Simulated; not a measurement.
A relaxation computed with an electronic-structure code, from input to last step.

```yaml
crystal:
  lattice:
    - [5.1069284277, 0.0, 0.0]
    - [-2.5534642139, 4.4227297537, 0.0]
    - [0.0, 0.0, 4.2535794238]
  atoms:
    - { symbol: Mn, position: [0.0, 0.0, 0.0], spin: 4.84 }
    - { symbol: Pd, position: [0.5, 0.0, 0.5], spin: 0.12 }
    - { symbol: Pd, position: [0.5, 0.5, 0.5], spin: 0.12 }
    - { symbol: Pd, position: [0.0, 0.5, 0.5], spin: 0.12 }
    - { symbol: Pd, position: [0.3333333333, 0.6666666667, 0.0] }
    - { symbol: Pd, position: [0.6666666667, 0.3333333333, 0.0] }
basis:
  ecutwfc: 420
kpoints:
  mp_grid: { grid: [12, 12, 8] }
hamiltonian:
  xc: pbesol
scf:
  occupations: { method: gaussian, width: 0.1 }
output:
  forces: true
  stress: true
  eigenvalues: true
  populations: true
  write_density: true
  write_potential: true
  elf: true
  volumetric_format: npy
magnetization:
  spin_polarized: true
relax:
  adjacent_minimum: "off"
  f_tol: 0.01
  max_steps: 60
  cell: { stress_tol: 0.1 }
```

```bash
dft run input.yaml --threads 1 --pin off --max-ram 2560MiB --backend cpu --events-out ev --progress --plain --runs-dir out
```

Level of theory: DFT PBEsol, scalar-relativistic, plane waves, PAW.

Of 5 frames 5 are shown, positions in Å and forces in eV/Å; the SCF threshold varies from step to step. Steps run on the plane waves of an earlier cell, with a Pulay correction in the pressure. The basis is chosen afresh for the last frame, the zero of the energies, and at times for earlier ones too; energy and pressure can step there, also at an unchanged geometry. Where two frames share a geometry here, they differ by under 2 meV/atom and 0.3 GPa.

```xyz
6
Lattice="5.1069 0.0000 0.0000 -2.5535 4.4227 0.0000 0.0000 0.0000 4.2536" Properties=species:S:1:pos:R:3:forces:R:3 pbc="T T T" step=1 free_energy_over_end_meV_per_atom=30.99 pressure_GPa=5.97
Mn    0.0000    0.0000    0.0000    0.0000    0.0000    0.0000
Pd    2.5535    0.0000    2.1268    0.0000    0.0000    0.0000
Pd    1.2767    2.2114    2.1268    0.0000    0.0000    0.0000
Pd   -1.2767    2.2114    2.1268    0.0000    0.0000    0.0000
Pd    0.0000    2.9485    0.0000    0.0000    0.0000    0.0000
Pd    2.5535    1.4742    0.0000    0.0000    0.0000    0.0000
6
Lattice="5.0943 0.0000 0.0000 -2.5471 4.4118 0.0000 0.0000 0.0000 4.4586" Properties=species:S:1:pos:R:3:forces:R:3 pbc="T T T" step=2 free_energy_over_end_meV_per_atom=2.03 pressure_GPa=-1.94
Mn    0.0000    0.0000    0.0000    0.0000    0.0000    0.0000
Pd    2.5471    0.0000    2.2293    0.0000    0.0000    0.0000
Pd    1.2736    2.2059    2.2293    0.0000    0.0000    0.0000
Pd   -1.2736    2.2059    2.2293    0.0000    0.0000    0.0000
Pd    0.0000    2.9412    0.0000    0.0000    0.0000    0.0000
Pd    2.5471    1.4706    0.0000    0.0000    0.0000    0.0000
6
Lattice="5.0636 0.0000 0.0000 -2.5318 4.3852 0.0000 0.0000 0.0000 4.4648" Properties=species:S:1:pos:R:3:forces:R:3 pbc="T T T" step=3 free_energy_over_end_meV_per_atom=0.23 pressure_GPa=-0.38
Mn    0.0000    0.0000    0.0000    0.0000    0.0000    0.0000
Pd    2.5318    0.0000    2.2324    0.0000    0.0000    0.0000
Pd    1.2659    2.1926    2.2324    0.0000    0.0000    0.0000
Pd   -1.2659    2.1926    2.2324    0.0000    0.0000    0.0000
Pd    0.0000    2.9234    0.0000    0.0000    0.0000    0.0000
Pd    2.5318    1.4617    0.0000    0.0000    0.0000    0.0000
6
Lattice="5.0564 0.0000 0.0000 -2.5282 4.3790 0.0000 0.0000 0.0000 4.4657" Properties=species:S:1:pos:R:3:forces:R:3 pbc="T T T" step=4 free_energy_over_end_meV_per_atom=0.15 pressure_GPa=0.01
Mn    0.0000    0.0000    0.0000    0.0000    0.0000    0.0000
Pd    2.5282    0.0000    2.2328    0.0000    0.0000    0.0000
Pd    1.2641    2.1895    2.2328    0.0000    0.0000    0.0000
Pd   -1.2641    2.1895    2.2328    0.0000    0.0000    0.0000
Pd    0.0000    2.9193    0.0000    0.0000    0.0000    0.0000
Pd    2.5282    1.4597    0.0000    0.0000    0.0000    0.0000
6
Lattice="5.0564 0.0000 0.0000 -2.5282 4.3790 0.0000 0.0000 0.0000 4.4657" Properties=species:S:1:pos:R:3:forces:R:3 pbc="T T T" step=5 free_energy_over_end_meV_per_atom=0.00 pressure_GPa=0.02
Mn    0.0000    0.0000    0.0000    0.0000    0.0000    0.0000
Pd    2.5282    0.0000    2.2328    0.0000    0.0000    0.0000
Pd    1.2641    2.1895    2.2328    0.0000    0.0000    0.0000
Pd   -1.2641    2.1895    2.2328    0.0000    0.0000    0.0000
Pd    0.0000    2.9193    0.0000    0.0000    0.0000    0.0000
Pd    2.5282    1.4597    0.0000    0.0000    0.0000    0.0000
```

Time: 11 min on 1 thread of Arm Neoverse V1, with other jobs on the host, peak memory 1 GiB.

Only parallel moments were tried here.